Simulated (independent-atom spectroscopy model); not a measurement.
## HfO₂: neutron scattering length density

Material: HfO₂, density 9.68 g/cm³ (nominal value). Calculated from tabulated bound coherent scattering lengths (real part) and cross sections, with absorption scaled as 1/v; nuclear scattering only. The compound holds a resonant absorber, so the scattering length and the 1/v rule are uncertain.

Wavelength 4 Å.

```
Scattering length density                                : 5.37 × 10⁻⁶ Å⁻²
Absorption coefficient                                   : 6.41 cm⁻¹
Incoherent coefficient                                   : 0.0720 cm⁻¹
N × coherent cross section (no crystal structure)        : 0.445 cm⁻¹
1/e length, absorption and incoherent                    : 1.54 mm
X-ray scattering length density at Cu Kα (rₑNΣf₁, Henke) : 64.0 × 10⁻⁶ Å⁻²
```
